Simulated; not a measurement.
Fields on a plane of NiAgO2 (space group R-3m)

```xyz
4
Lattice="1.4511 0.8378 6.0887 -1.4511 0.8378 6.0887 0.0000 -1.6756 6.0887" Properties=species:S:1:pos:R:3 pbc="T T T"
Ni     0.0000     0.0000     9.1331
Ag     0.0000     0.0000     0.0000
O      0.0000     0.0000    16.1827
O      0.0000     0.0000     2.0835
```

The slice is a (1 -1 0 2) plane (indices of the conventional cell) through the point (0.114, 0.114, 0.114) (fractional), spanned by u = [1 0 -1] and v = [010] in vectors of this cell: u (2.90 Å) and v (6.32 Å, at 90° to u). It covers one period; positions are fractions (u, v).

Atoms on it: O at (0.00, 0.00). Other atoms lie within 1 Å of the plane.

Computed with PBEsol (plane waves to 420 eV, PAW, scalar-relativistic). k mesh 17×17×17. These are valence fields of a PAW run, semicore shells included where kept as valence: close to a nucleus they are smooth pseudo fields. NiAgO2 is run spin-polarised and with no Hubbard U. NiAgO2 was relaxed with its symmetry unable to fall. Relaxed NiAgO2 ends ferromagnetic. Other magnetic orders were not checked, so this need not be the ground state.

| v \ u | 0.00 | 0.13 | 0.27 | 0.40 | 0.53 | 0.67 | 0.80 | 0.93 |
|---|---|---|---|---|---|---|---|---|
| 0.88 | -0.1 | -0.2 | -0.7 | -1.1 | -1.2 | -0.9 | -0.4 | -0.1 |
| 0.75 | 0.5 | 0.3 | -0.3 | -0.8 | -0.9 | -0.6 | 0.0 | 0.5 |
| 0.62 | 0.6 | 0.4 | -0.2 | -0.7 | -0.8 | -0.5 | 0.1 | 0.6 |
| 0.50 | -0.7 | -0.8 | -1.0 | -1.1 | -1.2 | -1.1 | -0.9 | -0.7 |
| 0.38 | -0.8 | -0.8 | -1.0 | -1.0 | -0.9 | -1.0 | -0.9 | -0.8 |
| 0.25 | -0.9 | -0.8 | -0.4 | 0.1 | 0.2 | -0.1 | -0.6 | -0.9 |
| 0.12 | -0.1 | -0.2 | -0.3 | 0.2 | 0.4 | 0.0 | -0.3 | -0.1 |
| 0.00 | 0.9 | 0.7 | -0.1 | -0.7 | -0.8 | -0.4 | 0.3 | 0.8 |

Values: log₁₀ of the valence density in e/Å³. The scale is logarithmic, as a density can span decades between atoms and voids.

```
|xxxx999988551100001155889999xx|
|xx9999997744110000114477999999|
|999999885522000000002255889999|
|777766442211000000001122446677|
|222211111100000000000011111122|
|111111111100000000000011111111|
|333333221111110000111111223333|
|555544332211111111111122334455|
|666655443322111111112233445566|
|666666443322111111112233446666|
|666655443322111111112233445566|
|665555443322111111112233445555|
|554444332211111111111122334444|
|333322221111111111111111222233|
|111111111111000000001111111111|
|111111000000000000000000001111|
|111100000000000000000000000011|
|111111000000000000000000001111|
|222211000000000000000000001122|
|332211000000000000000000001122|
|222211000000000000000000001122|
|111111000000111111110000001111|
|000000000011111111111100000000|
|000000001111222222221111000000|
|000000111122222222222211110000|
|000000111122333333332211110000|
|333311111122333333332211111133|
|777755221111223333221111225577|
|999999662211112222111122669999|
|xx9999995511111111111155999999|
|xxxx999988331100001133889999xx|
|xxxxxx99884411000011448899xxxx|
```
Scale: ten equal steps from 0.04 (start of '0') to 0.83 (end of '9'), in the order '0123456789'. Values: ELF of the up spins. The map has 15 points along u (two characters each, u = 0 at the left) and 32 along v (v = 0 in the bottom row). Points within 0.4 Å of a nucleus are blanked (x), as the pseudised field means little there.
